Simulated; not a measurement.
A run. Input:

Input:
```yaml
crystal:
  lattice:
    - [4.2065628226, 0.0, 0.0]
    - [0.0, 4.2065628226, 0.0]
    - [0.0, 0.0, 4.2065628226]
  atoms:
    - { symbol: Ba, position: [0.0, 0.0, 0.0] }
    - { symbol: Hf, position: [0.5, 0.5, 0.5] }
    - { symbol: O, position: [0.0, 0.5, 0.5] }
    - { symbol: O, position: [0.5, 0.5, 0.0] }
    - { symbol: O, position: [0.5, 0.0, 0.5] }
kpoints:
  mp_grid: { grid: [7, 7, 7] }
  band_path:
    path:
      - [[0.0, 0.0, 0.0], [0.0, 0.5, 0.0], [0.5, 0.5, 0.0], [0.0, 0.0, 0.0], [0.5, 0.5, 0.5], [0.0, 0.5, 0.0]]  # Γ-X-M-Γ-R-X
      - [[0.5, 0.5, 0.5], [0.5, 0.5, 0.0]]  # R-M
      - [VBM, CBM]
    npoints: 18
basis: { xc_grid: 2 }
hamiltonian:
  xc: pbe
  pseudopotentials: { paw: { folder: ./paw }, kind: paw }
scf:
  n_extra_bands: 10
  convergence: { dr2_threshold: 0.0000000001 }
  occupations: { method: fixed }
checkpoint: { write: static.run }
output:
  forces: true
  stress: true
  eigenvalues: true
  cutoff_correction: 700 eV
  dos:
    e_range: [-15.0, 12.0]
    de: 0.05
    nscf_kmesh: { grid: [10, 10, 10] }
    projected: { site_lists: { cell: [Ba, Hf, O] } }
```

Output (shortened):

```
Pseudopotential: Ba, paw, valence charge 10
Pseudopotential: Hf, paw, valence charge 26
Pseudopotential: O, paw, valence charge 6
Functional definition: PBE
Crystal: 5 atoms, lattice volume = 74.436 Å³
Basis set: ecut = 420 eV, 1419 PW (Γ), exchange–correlation on 60×60×60 points (8 copies of the dense FFT grid, shifted against one another)
Bands: 37, of which v1, the nominal top of the filled ones, is band 27 counted from 1 (26 counted from 0)
Symmetry: 48 space group operations
Space group: Pm-3m (ITA 221), of the structure as read, at distance tolerance 4.2e-5 Å
k-points: 20 of 343
SCF iter   1: F=—  HF=-23384.180084 eV  |F-HF|=—  |Δ(HF+E_count)|=         —  Δρ=8.00e-2  dr2=3.58e0  ethr=3.10e-3  ⟨swp⟩=4.8  Hψ=2611  notcnv=0  defer=117
preconditioner: auto → Resta (q_TF=auto, 2.586 Å⁻¹)
SCF iter   2: F=—  HF=-23383.506718 eV  |F-HF|=—  |Δ(HF+E_count)|=   6.73e-1  Δρ=3.10e-2  dr2=6.09e-1  ethr=3.10e-3  ⟨swp⟩=2.3  Hψ=1552  notcnv=0  defer=113
SCF iter   3: F=—  HF=-23383.426664 eV  |F-HF|=—  |Δ(HF+E_count)|=   8.01e-2  Δρ=1.73e-2  dr2=1.78e-1  ethr=1.13e-3  ⟨swp⟩=2.0  Hψ=1075  notcnv=0  defer=152
SCF iter   4: F=—  HF=-23383.435084 eV  |F-HF|=—  |Δ(HF+E_count)|=   8.42e-3  Δρ=7.62e-3  dr2=3.25e-2  ethr=3.30e-4  ⟨swp⟩=2.0  Hψ=1256  notcnv=0  defer=155
SCF iter   5: F=—  HF=-23383.438151 eV  |F-HF|=—  |Δ(HF+E_count)|=   3.07e-3  Δρ=2.44e-3  dr2=4.31e-3  ethr=6.03e-5  ⟨swp⟩=2.0  Hψ=1156  notcnv=0  defer=155
SCF iter   6: F=—  HF=-23383.439995 eV  |F-HF|=—  |Δ(HF+E_count)|=   1.84e-3  Δρ=5.38e-4  dr2=2.17e-4  ethr=7.98e-6  ⟨swp⟩=2.0  Hψ=1256  notcnv=0  defer=155
SCF iter   7: F=—  HF=-23383.440267 eV  |F-HF|=—  |Δ(HF+E_count)|=   2.72e-4  Δρ=1.36e-4  dr2=1.43e-5  ethr=4.01e-7  ⟨swp⟩=2.0  Hψ=1154  notcnv=0  defer=154
SCF iter   8: F=—  HF=-23383.440297 eV  |F-HF|=—  |Δ(HF+E_count)|=   3.05e-5  Δρ=2.71e-5  dr2=5.31e-7  ethr=2.65e-8  ⟨swp⟩=2.0  Hψ=1205  notcnv=0  defer=108
SCF iter  12: F=-23383.440292 eV  HF=-23383.440292 eV  |F-HF|=1.46e-11  |Δ(HF+E_count)|=  1.46e-11  Δρ=5.93e-8  dr2=1.58e-12  ethr=1.00e-12  ⟨swp⟩=4.1  Hψ=2385  notcnv=0
SCF 1 converged in 12 iterations: F = -23383.440292 eV  dr2 = 1.58e-12
NSCF: frozen V_eff on 20 k-points
NSCF: frozen V_eff on 20 k-points
NSCF: frozen V_eff on 20 k-points
NSCF: frozen V_eff on 20 k-points
NSCF: frozen V_eff on 3 k-points
NSCF: frozen V_eff on 6 k-points
NSCF: frozen V_eff on 6 k-points
NSCF: frozen V_eff on 6 k-points
NSCF: frozen V_eff on 6 k-points
NSCF: frozen V_eff on 3 k-points
NSCF: frozen V_eff on 129 k-points
NSCF: frozen V_eff on 56 k-points
SCF converged after 12 iterations
Free energy (F): -23383.440292 eV
Harris-Foulkes:  -23383.440292 eV  (|F-HF|=1.46e-11)
Internal energy: -23383.440292 eV  (E = F + TS)
E sigma→0 (E₀):  -23383.440292 eV
Estimated correction to a cutoff of 700 eV: -0.014873 eV
Fermi energy:    10.645537 eV
--- Per-component energies (eV) ---
  E_band       = -93.473862
  E_kinetic    = 1070.349204
  E_local      = -9354.928280  (includes V_loc(G=0)·N_el)
  E_nonlocal   = 314.534988
  E_hartree    = 4385.886044
  E_xc         = -681.055798
  E_vxc        = -659.020629  (∫ρ·V_xc dr)
  E_paw        = -13383.611967  (= ΣΔE_a)
  E_vpaw       = -236.183530  (= ΣTr[D̂ρ^β])
  E_aug_tail   = 0.002270  (compensation charges beyond the density's cutoff)
  E_ewald      = -5734.616755
  E_smearing   =  0.000000  (= −TS)
  E_closure    =  0.000000  (closes the sum)
  Σ components = -23383.440292   (vs F -23383.440292, Δ=0.00e0)
  [band-id]    e_kinetic+e_local+e_nonlocal+2·e_hartree+e_vxc+e_vpaw+e_augmentation_tail = -93.473888   (vs E_band -93.473862, Δ=-2.65e-5)
--- Forces (eV/Å), atoms counted from 1 ---
  atom   1  Ba     0.00000000     0.00000000     0.00000000
  atom   2  Hf     0.00000000     0.00000000     0.00000000
  atom   3  O      0.00000000     0.00000000     0.00000000
  atom   4  O      0.00000000     0.00000000     0.00000000
  atom   5  O      0.00000000     0.00000000     0.00000000
  max |Σ_I F_I| component: 0.0 eV/Å
--- Stress (GPa, compression-positive) ---
        0.011410       0.000000       0.000000
        0.000000       0.011410       0.000000
        0.000000       0.000000       0.011410
  P = ⅓ Tr σ = 0.0114 GPa (0.114 kbar)
--- Band table (eV; the first three rows and the last of 20) ---
  k-point 0: bands = ["-49.3209", "-18.0581", "-18.0581", "-18.0581", "-14.4881", "-5.8756", "-5.3531", "-5.3531", "0.3530", "0.3530", "0.3530", "0.8385", "0.8385", "0.8385", "0.8500", "0.8528", "0.8528", "0.8528", "9.0335", "9.0335", "9.0335", "9.7716", …
  k-point 1: bands = ["-49.3209", "-18.0806", "-18.0573", "-18.0573", "-14.4759", "-5.8588", "-5.3493", "-5.2775", "0.3691", "0.3691", "0.3911", "0.8370", "0.8370", "0.8499", "0.8501", "0.8524", "0.8542", "0.8542", "8.6949", "8.9853", "8.9853", "9.5915", …
  k-point 2: bands = ["-49.3208", "-18.1304", "-18.0557", "-18.0557", "-14.4485", "-5.8912", "-5.3405", "-5.0200", "0.4063", "0.4063", "0.4773", "0.8325", "0.8325", "0.8496", "0.8517", "0.8577", "0.8577", "0.8825", "7.7739", "8.8550", "8.8550", "9.2572", …
  k-point 19: bands = ["-49.3201", "-18.1570", "-18.1567", "-18.1567", "-14.3657", "-4.8340", "-4.7793", "-4.7793", "-0.0601", "-0.0601", "-0.0012", "0.8503", "0.8666", "0.8672", "0.8672", "0.9306", "0.9306", "0.9345", "6.5018", "7.1854", "7.1854", "8.1182", …
```

Cost: around 22 core-seconds (rough) on shared cores.

The cell was relaxed with PBE under the symmetry of its start. No spin polarisation was allowed. Spin–orbit coupling is left out wherever it is not named.

Potentials: the earlier of the program's two PAW sets.

The program is a plane-wave DFT code.
